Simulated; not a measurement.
CdCl₂:
```
CdCl2
1.0
    1.95379     1.12802     6.74999
   -1.95379     1.12802     6.74999
    0.00000    -2.25605     6.74999
Cd Cl
1 2
Direct
  0.00000   0.00000   0.00000
  0.26249   0.26249   0.26249
  0.73751   0.73751   0.73751
```

Relaxed with PBE. Special points in fractions of this cell's reciprocal vectors: Γ (0.000, 0.000, 0.000); T (0.500, 0.500, 0.500); H2 (0.815, 0.185, 0.500); H0 (0.500, -0.185, 0.185); L (0.500, 0.000, 0.000); S0 (0.343, -0.343, 0.000); S2 (0.657, 0.000, 0.343); F (0.500, 0.000, 0.500).

**Question.** List the band energies nearest the valence-band maximum at these points for PBE (plane waves, PAW).

**Answer.** In eV from the valence-band maximum; about four levels below and three above (degenerate sets whole), none deeper than 8.9 eV; points with the same levels are listed once.

```json
[
 {"k": "Γ", "below": "-0.51 -0.51 -0.32 -0.02 -0.02", "above": "3.65 6.34 9.18 9.18"},
 {"k": "T", "below": "-0.53 -0.53 0.00 0.00", "above": "4.20 6.20 9.09"},
 {"k": "H2", "below": "-1.86 -1.47 -0.22 -0.21", "above": "5.28 8.42 8.60"},
 {"k": "L", "below": "-1.30 -1.13 -0.23 -0.06", "above": "4.88 7.35 9.49"},
 {"k": "S0", "below": "-1.88 -1.51 -0.22 -0.22", "above": "5.29 8.51 8.57"},
 {"k": "F", "below": "-1.33 -1.05 -0.03 -0.02", "above": "4.69 6.90 9.22"}
]
```

Space group R-3m. A made-up cell: these elements were put on the sites of a structure type; the Crystallography Open Database files this formula in space group No. 166, but the cells were not matched. Its standing as an ambient phase is unchecked. Symmetry was held in the PBE relaxation; its stability against distortions is not shown here. The volume lies over 15 % above that of the usual cell of this phase: another minimum, or an error of the functional. A crystal of weakly bound layers computed without a dispersion correction: the cell and the soft elastic constants depend strongly on that. Spin–orbit coupling is left out wherever it is not named.

Potentials: the later of the program's two PAW sets.
